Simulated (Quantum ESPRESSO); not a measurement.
Field gradients of Cs2NaLaCl6 from PBE PAW (JTH datasets; density from pw.x of a modified build of Quantum ESPRESSO, gradients reconstructed from it by a script), 30 Ha, k-mesh 4×4×4 through Γ:

```
CELL_PARAMETERS angstrom
      0.00000     5.63534     5.46795
      5.63534     0.00000     5.46795
      5.63534     5.63534     0.00000
ATOMIC_POSITIONS crystal
  Cs 0.75000 0.75000 0.75000
  Cs 0.25000 0.25000 0.25000
  Na 0.50000 0.50000 0.50000
  La 0.00000 0.00000 0.00000
  Cl 0.75252 0.24748 0.24748
  Cl 0.24748 0.75252 0.75252
  Cl 0.24748 0.75252 0.24748
  Cl 0.75252 0.24748 0.75252
  Cl 0.25220 0.25220 0.74780
  Cl 0.74780 0.74780 0.25220
```
The cell was made here from a computed Materials Project entry: strained by -2 % along the cube axis and by +1 % across it, atoms relaxed (PBE without dispersion, pw.x of Quantum ESPRESSO, symmetry kept). The parent is Cs2NaLaCl6 in Fm-3m; whether this form has been observed was not checked. Stability against distortions was not tested. The run has no spin polarisation.

Vzz is the sum of three terms, each taken along its main axis: the smooth valence density, the ions (nucleus and frozen core) with the augmentation charges of all other spheres, and the all-electron minus smooth density in the atom's own sphere. The split hangs on the datasets.  Cores are frozen. Against all-electron runs on small test molecules, this scheme's |Vzz| missed by −3 to −9 % on Cl. Na, La had no test against all-electron runs. Spin–orbit coupling is left out, a limit on La.

```csv
site,smooth valence density,ions and other spheres,own sphere,Vzz (a.u.)
Na (atom 3),-0.039,0.037,?,?
La (atom 4),-0.008,0.009,?,?
"Cl1 (atoms 5, 6, 7, 8)",-0.210,0.221,?,?
"Cl2 (atoms 9, 10)",-0.231,0.239,?,?
```

Task: What belongs in the gaps?

Result: 
- Na (atom 3), own sphere: -0.044
- Na (atom 3), Vzz (a.u.): -0.046
- La (atom 4), own sphere: -0.198
- La (atom 4), Vzz (a.u.): -0.198
- Cl1 (atoms 5, 6, 7, 8), own sphere: 0.224
- Cl1 (atoms 5, 6, 7, 8), Vzz (a.u.): 0.235
- Cl2 (atoms 9, 10), own sphere: 0.208
- Cl2 (atoms 9, 10), Vzz (a.u.): 0.216
